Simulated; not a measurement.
Input file for the program:

Input:
```yaml
crystal:
  lattice:
    - [0.0, 2.8409489344, 2.8409489344]
    - [2.8409489344, 0.0, 2.8409489344]
    - [2.8409489344, 2.8409489344, 0.0]
  atoms:
    - { symbol: Al, position: [0.0, 0.0, 0.0] }
    - { symbol: As, position: [0.25, 0.25, 0.25] }
kpoints:
  mp_grid: { grid: [6, 6, 6] }
hamiltonian:
  xc: hse06
  pseudopotentials: { paw: { folder: ./paw }, kind: paw_fr }
magnetization: { noncollinear: true, spin_orbit: true }
scf:
  n_extra_bands: 12
  occupations: { method: gaussian, width: 0.02 }
output:
  eigenvalues: true
  eigenstates:
    e_range: [-9.0, 11.1]
    kpoints:
      - [0.0, 0.0, 0.0]  # VBM
      - [0.0, -0.5, -0.5]  # CBM
      - [0.0, 0.0, 0.0]  # GAMMA
      - [0.5, 0.0, 0.5]  # X
      - [0.5, 0.5, 0.5]  # L
      - [0.5, 0.25, 0.75]  # W
      - [0.375, 0.375, 0.75]  # K
      - [0.625, 0.25, 0.625]  # U
```

Output (shortened):

```
Pseudopotential: Al, paw, valence charge 3
Pseudopotential: As, paw, valence charge 15
Functional definition: HSE06
non-collinear run that drives no moment, with spin-orbit …
Crystal: 2 atoms, lattice volume = 45.859 Å³
Basis set: ecut = 420 eV, 893 PW (Γ)
Bands: 30, of which v1, the nominal top of the filled ones, is band 18 counted from 1 (17 counted from 0)
Symmetry: 24 space group operations + 24 with time reversal
k-points: 16 of 216 (time reversal used)
Projection manifold: j_resolved (fully-relativistic pseudo-atomic orbitals)
SCF iter   1: F=—  HF=-5394.851289 eV  |F-HF|=—  |Δ(HF+E_count)|=         —  Δρ=3.61e-2  dr2=6.77e-1  dr2_m=0.00e0 (ungated)  ethr=1.00e-1  |M|=0.00e0 ∫|m|=0.00e0 μB  |m|>n=0.0e0 m-floor=0.0e0 τ_xc=0.0e0  β_m=0.30  ⟨swp⟩=5.9  Hψ=1772  notcnv=0
preconditioner: auto → none
SCF iter   2: F=—  HF=-5394.766840 eV  |F-HF|=—  |Δ(HF+E_count)|=   8.44e-2  Δρ=2.39e-2  dr2=2.43e-1  dr2_m=0.00e0 (ungated)  ethr=3.76e-3  |M|=0.00e0 ∫|m|=0.00e0 μB  |m|>n=0.0e0 m-floor=0.0e0 τ_xc=0.0e0  β_m=0.51  ⟨swp⟩=3.0  Hψ=1008  notcnv=0  defer=3
iter 3 solved again at ethr=3.94e-5 eV; its pass at ethr=1.35e-3 eV (dr2=7.08e-3 eV) is discarded
SCF iter   3: F=—  HF=-5394.732958 eV  |F-HF|=—  |Δ(HF+E_count)|=   3.39e-2  Δρ=4.66e-3  dr2=7.08e-3  dr2_m=0.00e0 (ungated)  ethr=3.94e-5  |M|=0.00e0 ∫|m|=0.00e0 μB  |m|>n=0.0e0 m-floor=0.0e0 τ_xc=0.0e0  β_m=0.55  ⟨swp⟩=5.1  Hψ=2330  notcnv=0  defer=17
SCF iter   4: F=—  HF=-5394.732454 eV  |F-HF|=—  |Δ(HF+E_count)|=   5.03e-4  Δρ=8.74e-4  dr2=1.84e-4  dr2_m=0.00e0 (ungated)  ethr=3.94e-5  |M|=0.00e0 ∫|m|=0.00e0 μB  |m|>n=0.0e0 m-floor=0.0e0 τ_xc=0.0e0  β_m=0.58  ⟨swp⟩=2.5  Hψ=982  notcnv=0  defer=8
SCF iter   5: F=-5394.732539 eV  HF=-5394.732534 eV  |F-HF|=4.24e-6  |Δ(HF+E_count)|=   8.00e-5  Δρ=2.36e-4  dr2=1.30e-5  dr2_m=0.00e0 (ungated)  ethr=1.02e-6  |M|=0.00e0 ∫|m|=0.00e0 μB  |m|>n=0.0e0 m-floor=0.0e0 τ_xc=0.0e0  ⟨swp⟩=3.2  Hψ=999  notcnv=0  defer=9
SCF 1 stopped early in 5 iterations: F = -5394.732539 eV  dr2 = 1.30e-5
Crystal: 2 atoms, lattice volume = 45.859 Å³
Projection manifold: j_resolved (fully-relativistic pseudo-atomic orbitals)
Exchange kernel: α = 0.2500, screened, ω = 0.2079 Å⁻¹, Wigner–Seitz truncation, v(0) = 1046.6526 eV·Å³, q-mesh 6×6×6, nearest image of the exchange supercell L …
Frozen-core exchange: fock
SCF iter   1: F=—  HF=-5395.575843 eV  |F-HF|=—  |Δ(HF+E_count)|=         —  Δρ=4.07e-3  dr2=5.13e-3  dr2_m=0.00e0 (ungated)  ethr=7.22e-7  |M|=0.00e0 ∫|m|=0.00e0 μB  |m|>n=0.0e0 m-floor=0.0e0 τ_xc=0.0e0  β_m=0.30  ⟨swp⟩=8.5  Hψ=2508  notcnv=0
preconditioner: auto → none
SCF iter   2: F=—  HF=-5395.569733 eV  |F-HF|=—  |Δ(HF+E_count)|=   6.11e-3  Δρ=2.95e-3  dr2=2.06e-3  dr2_m=0.00e0 (ungated)  ethr=7.22e-7  |M|=0.00e0 ∫|m|=0.00e0 μB  |m|>n=0.0e0 m-floor=0.0e0 τ_xc=0.0e0  β_m=0.47  ⟨swp⟩=4.0  Hψ=1656  notcnv=0
SCF iter   3: F=—  HF=-5395.568338 eV  |F-HF|=—  |Δ(HF+E_count)|=   1.39e-3  Δρ=5.05e-4  dr2=3.60e-4  dr2_m=0.00e0 (ungated)  ethr=7.22e-7  |M|=0.00e0 ∫|m|=0.00e0 μB  |m|>n=0.0e0 m-floor=0.0e0 τ_xc=0.0e0  β_m=0.67  ⟨swp⟩=4.0  Hψ=1430  notcnv=0
SCF iter   4: F=—  HF=-5395.572429 eV  |F-HF|=—  |Δ(HF+E_count)|=   4.09e-3  Δρ=4.43e-4  dr2=3.84e-5  dr2_m=0.00e0 (ungated)  ethr=2.44e-7  |M|=0.00e0 ∫|m|=0.00e0 μB  |m|>n=0.0e0 m-floor=0.0e0 τ_xc=0.0e0  β_m=0.67  ⟨swp⟩=4.0  Hψ=1501  notcnv=0
SCF iter   5: F=—  HF=-5395.572397 eV  |F-HF|=—  |Δ(HF+E_count)|=   3.16e-5  Δρ=2.93e-5  dr2=4.70e-6  dr2_m=0.00e0 (ungated)  ethr=1.97e-7  |M|=0.00e0 ∫|m|=0.00e0 μB  |m|>n=0.0e0 m-floor=0.0e0 τ_xc=0.0e0  β_m=0.80  ⟨swp⟩=3.0  Hψ=929  notcnv=0
SCF iter   6: F=-5395.572442 eV  HF=-5395.572443 eV  |F-HF|=4.99e-7  |Δ(HF+E_count)|=   4.56e-5  Δρ=4.98e-5  dr2=7.85e-7  dr2_m=0.00e0 (ungated)  ethr=1.06e-9  |M|=0.00e0 ∫|m|=0.00e0 μB  |m|>n=0.0e0 m-floor=0.0e0 τ_xc=0.0e0  ⟨swp⟩=4.9  Hψ=1686  notcnv=0
SCF 2 stopped early in 6 iterations: F = -5395.572442 eV  dr2 = 7.85e-7
hybrid outer 1: dexx = +4.554e-3 eV, tail = 3.08e-5 eV
Crystal: 2 atoms, lattice volume = 45.859 Å³
Projection manifold: j_resolved (fully-relativistic pseudo-atomic orbitals)
Exchange kernel: α = 0.2500, screened, ω = 0.2079 Å⁻¹, Wigner–Seitz truncation, v(0) = 1046.6526 eV·Å³, q-mesh 6×6×6, nearest image of the exchange supercell L …
Frozen-core exchange: fock
SCF iter   1: F=—  HF=-5395.572701 eV  |F-HF|=—  |Δ(HF+E_count)|=         —  Δρ=5.48e-5  dr2=5.01e-7  dr2_m=0.00e0 (ungated)  ethr=8.56e-7  |M|=0.00e0 ∫|m|=0.00e0 μB  |m|>n=0.0e0 m-floor=0.0e0 τ_xc=0.0e0  β_m=0.30  ⟨swp⟩=4.1  Hψ=1034  notcnv=0
preconditioner: auto → none
SCF iter   2: F=—  HF=-5395.572701 eV  |F-HF|=—  |Δ(HF+E_count)|=   1.61e-8  Δρ=1.96e-5  dr2=1.13e-7  dr2_m=0.00e0 (ungated)  ethr=2.64e-9  |M|=0.00e0 ∫|m|=0.00e0 μB  |m|>n=0.0e0 m-floor=0.0e0 τ_xc=0.0e0  β_m=0.46  ⟨swp⟩=4.0  Hψ=1339  notcnv=0
SCF iter   3: F=-5395.572701 eV  HF=-5395.572701 eV  |F-HF|=1.14e-8  |Δ(HF+E_count)|=   8.32e-9  Δρ=8.22e-6  dr2=3.73e-8  dr2_m=0.00e0 (ungated)  ethr=4.90e-10  |M|=0.00e0 ∫|m|=0.00e0 μB  |m|>n=0.0e0 m-floor=0.0e0 τ_xc=0.0e0  ⟨swp⟩=3.1  Hψ=870  notcnv=0
SCF 3 converged in 3 iterations: F = -5395.572701 eV  dr2 = 3.73e-8
hybrid outer 2: dexx = +2.191e-7 eV, tail = 9.38e-8 eV, Δε = 2.68e-3 eV (about 2.82e-4 eV left of the loop's levels)
NSCF: frozen V_eff on 8 k-points
hybrid SCF converged: 2 outer / 9 inner (+5 warm-up), last move |dexx| = 2.19e-7 eV, tail = 9.38e-8 eV
Stability not checked (fock_operator)
Magnetization: |M| = 0.0000 μB,  M = (+0.0000, +0.0000, +0.0000) μB
Absolute magnetization: 0.0000 μB (∫|m|)
  site 0: m = (+0.0000, +0.0000, +0.0000) μB, |m| = 0.0000 μB  (R = 1.01 Å)
  site 1: m = (+0.0000, +0.0000, +0.0000) μB, |m| = 0.0000 μB  (R = 1.01 Å)
Free energy (F): -5395.572701 eV
Frozen-core exchange: fock
Harris-Foulkes:  -5395.572701 eV  (|F-HF|=1.14e-8)
Internal energy: -5395.572701 eV  (E = F + TS)
E sigma→0 (E₀):  -5395.572701 eV
Fermi energy:    6.652638 eV
--- Per-component energies (eV) ---
  E_band       = -318.071902
  E_kinetic    = 120.242544
  E_local      = -2388.368989  (includes V_loc(G=0)·N_el)
  E_nonlocal   = -384.801954
  E_hartree    = 1299.784836
  E_xc         = -88.243927
  E_vxc        = -83.639011  (∫ρ·V_xc dr)
  E_exx        = -64.913361  (= α·E_x^exact, valence–valence)
  E_paw        = -2437.539051  (= ΣΔE_a)
  E_vpaw       = -51.240100  (= ΣTr[D̂ρ^β])
  E_aug_tail   = -0.000006  (compensation charges beyond the density's cutoff)
  E_ewald      = -1450.928431
  E_core_change = -0.804363  (= ΣΔE_core)
  E_smearing   =  0.000000  (= −TS)
  E_closure    =  0.000000  (closes the sum)
  Σ components = -5395.572701   (vs F -5395.572701, Δ=9.09e-13)
  [band-id]    e_kinetic+e_local+e_nonlocal+2·e_hartree+e_vxc+2·e_exx+e_vpaw+e_augmentation_tail = -318.064565   (vs E_band -318.071902, Δ=7.34e-3)
--- Band table (eV; the first three rows and the last of 16) ---
  k-point 0: bands = ["-32.6466", "-32.6466", "-32.6466", "-32.6466", "-31.9053", "-31.9053", "-31.8988", "-31.8988", "-31.8988", "-31.8988", "-7.4304", "-7.4304", "5.3364", "5.3364", "5.6565", "5.6565", "5.6565", "5.6565", "8.4100", "8.4100", "10.6659", …
  k-point 1: bands = ["-32.6465", "-32.6465", "-32.6464", "-32.6464", "-31.9051", "-31.9051", "-31.8988", "-31.8988", "-31.8986", "-31.8985", "-7.1348", "-7.1348", "3.3499", "3.3499", "5.1761", "5.1761", "5.3735", "5.3736", "9.1763", "9.1763", "11.1351", …
  k-point 2: bands = ["-32.6464", "-32.6464", "-32.6460", "-32.6460", "-31.9047", "-31.9047", "-31.8988", "-31.8988", "-31.8982", "-31.8981", "-6.3842", "-6.3842", "0.6986", "0.6986", "4.7436", "4.7436", "4.9340", "4.9341", "8.6819", "8.6819", "11.2719", …
  k-point 15: bands = ["-32.6462", "-32.6461", "-32.6459", "-32.6458", "-31.9045", "-31.9042", "-31.8984", "-31.8983", "-31.8982", "-31.8981", "-5.2188", "-5.2172", "-0.1304", "-0.0736", "2.3335", "2.4495", "2.6954", "2.7018", "9.4482", "9.4522", "10.4378", …
```

Cost: around 3 core-minutes (rough) on shared cores.

The points marked VBM and CBM come from a semilocal run.

Space group F-43m (zinc blende). Symmetry was held in the HSE06 relaxation.

Potentials: the earlier of the program's two PAW sets. The files were generated under PBE; for other functionals the program regenerates the frozen cores, and for LDA and PBEsol the local potential too.

The program is a plane-wave DFT code.
